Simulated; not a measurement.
Here is the system:

InAs:
```xyz
2
Lattice="0.0000 3.0542 3.0542 3.0542 0.0000 3.0542 3.0542 3.0542 0.0000" Properties=species:S:1:pos:R:3 pbc="T T T"
As     4.5812     4.5812     4.5812
In     0.0000     0.0000     0.0000
```

This is the r²SCAN-relaxed structure.

Question: All from the unnamed program at the r²SCAN level (PAW), unless another level is named. Predict the Bader charges.

Answer: As -0.84, In +0.84 e.

Space group F-43m (zinc blende). Symmetry was held in the r²SCAN relaxation; phonons on a q-mesh show no instability.

Potentials: the later of the program's two PAW sets.
